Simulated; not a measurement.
**¹¹⁵In nuclear quadrupole resonance in InSe**

Cell: a structure deposited in the COD whose atoms were relaxed with PBE, the cell held.

Space group P6_3/mmc (No. 194); a = 4.0500, c = 16.9300 Å, γ = 120.00°.

```
site  Wyckoff  site symmetry       x       y       z
  In       4f            3m.  0.3333  0.6667  0.1673
  Se       4f            3m.  0.3333  0.6667  0.5918
```

One atom of each set is listed.

Method: Kohn–Sham DFT, PBE, plane waves and PAW, scalar-relativistic, 420 eV cutoff, Γ-centred 13×13×3 k-points, Fermi–Dirac smearing 0.05 eV.

¹¹⁵In: I = 9/2, Q = 772.0 mb (year-2017 value). Static lattice, zero field.

(1) The simulated lines lie at 8.40, 16.8, 25.2, 33.6 MHz. What are |C_Q|, η and |V_zz| at In?

## Answers

(1) For I = 9/2 and η = 0 the lines are |C_Q|/24 times 1, 2, 3 and 4; η shifts the lowest up most. Here |C_Q| = 202 MHz, η = 0.00 and |V_zz| = 10.80 × 10²¹ V/m². The calculation gives V_zz negative; the lines don't show the sign. The site has 3 Se at 2.66 Å; also 1 In at 2.80 Å.

An axis of threefold or higher order runs through In, so V_zz lies along it and η is zero.

Without spin–orbit coupling (the program notes it for In) the gradients can shift by some per cent, and by up to a factor of two, as the program warns. With a gap of 0.4 eV under a smearing of 0.05 eV the band edges are partly filled, so small gradients can hang on the smearing and the k-mesh.

The relaxation (5 steps) took 79 s of wall time (79 s of CPU time) and 0.93 GiB at its peak, on 1 thread of Intel Xeon 6975P-C (Granite Rapids) (x86_64; 16 cores open to the job, memory cap 3.0 GiB, no GPU), a shared host with a load of 0.5 a core.
